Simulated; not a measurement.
Is this Ti2Al3Ni structure a true minimum?

It was reached by relaxing an invented guess, and it needn't be the stable form of this composition.

Level of theory: DFT PBE, scalar-relativistic, plane waves, PAW. Plane waves to 420 eV, a k mesh through Γ of 14×14×4 on the computed 6-atom cell and Gaussian smearing (0.10 eV); no spin polarisation.

The cell below (6 atoms, space group P4/mmm (No. 123)) is relaxed within its symmetry.

```cif
data_structure
_symmetry_space_group_name_H-M 'P 1'
_symmetry_Int_Tables_number 1
_cell_length_a 2.8425
_cell_length_b 2.8425
_cell_length_c 11.0147
_cell_angle_alpha 90.000
_cell_angle_beta 90.000
_cell_angle_gamma 90.000
_cell_volume 88.99
loop_
_atom_site_label
_atom_site_type_symbol
_atom_site_fract_x
_atom_site_fract_y
_atom_site_fract_z
_atom_site_occupancy
Ti1 Ti 0.50000 0.50000 0.31605 1
Ti2 Ti 0.50000 0.50000 0.68395 1
Al1 Al 0.00000 0.00000 0.13467 1
Al2 Al 0.00000 0.00000 0.50000 1
Al3 Al 0.00000 0.00000 0.86533 1
Ni1 Ni 0.50000 0.50000 0.00000 1
```

For the test a repeat of it with 12 atoms (edges 2.84, 2.84, 22.03 Å) was strained at random (σ = 1.5 % a component), the atoms were moved at random (σ = 0.15 Å), and all was relaxed again on a coarse 8×8×1 mesh (in the run’s order of axes) with 0.20 eV smearing, with no symmetry imposed.


Problem. What happens?

Solution. It returns, within 1 meV/atom of the unmoved cell on that mesh and with the same symmetry when read at 0.1 Å (P2 at 0.01 Å, so small strains and shifts remain). No instability shows in this cell; modes of other wave vectors, which need another repeat, aren't tested.

Wall-clock times with 6 to 12 atoms in the input, where recorded: PBE single point (2 runs), 15 to 29 s each; PBE cell relaxation (2 runs), 2.9 to 6.6 min each. They ran on one thread of Intel Xeon at 2.5 GHz (Skylake/Cascade Lake). Launch command: `dft run input.yaml --threads 1 --pin off --max-ram 2560MiB --backend cpu --events-out ev --progress --plain --runs-dir out`. Each time covers all that its run computed. The hosts were shared, and the program was a development build.
